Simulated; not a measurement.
A starting guess for WS2:

```xyz
6
Lattice="3.1884 0.0000 0.0000 -1.5942 2.7612 0.0000 0.0000 0.0000 12.4015" Properties=species:S:1:pos:R:3 pbc="T T T"
W      0.0000     1.8408     3.1004
W      1.5942     0.9204     9.3012
S      0.0000     1.8408     7.7820
S      1.5942     0.9204     1.5812
S      1.5942     0.9204     4.6196
S      0.0000     1.8408    10.8203
```

Question: What pressure and largest force component does plane-wave PAW PBE find here?

Answer: 6.2 GPa and 0.99 eV/Å.

Question: Cell and atoms are relaxed under the start's symmetry. What changes?

Answer: The volume grows by 19.7 % and the energy changes by -30 meV/atom; space group P6_3/mmc. Structure at the end of this first relaxation, on a coarse k-mesh:
```xyz
6
Lattice="3.1879 0.0000 0.0000 -1.5939 2.7608 0.0000 0.0000 0.0000 14.8470" Properties=species:S:1:pos:R:3 pbc="T T T"
W      0.0000     1.8405     3.7117
W      1.5939     0.9203    11.1352
S      0.0000     1.8405     9.5642
S      1.5939     0.9203     2.1407
S      1.5939     0.9203     5.2828
S      0.0000     1.8405    12.7063
```

The cell was relaxed with PBE under the symmetry of its start. No spin polarisation was allowed. A crystal of weakly bound layers computed without a dispersion correction: the cell and the soft elastic constants depend strongly on that. Scalar-relativistic: spin–orbit coupling is off unless named, which matters more the heavier the elements.

Potentials: the later of the program's two PAW sets.
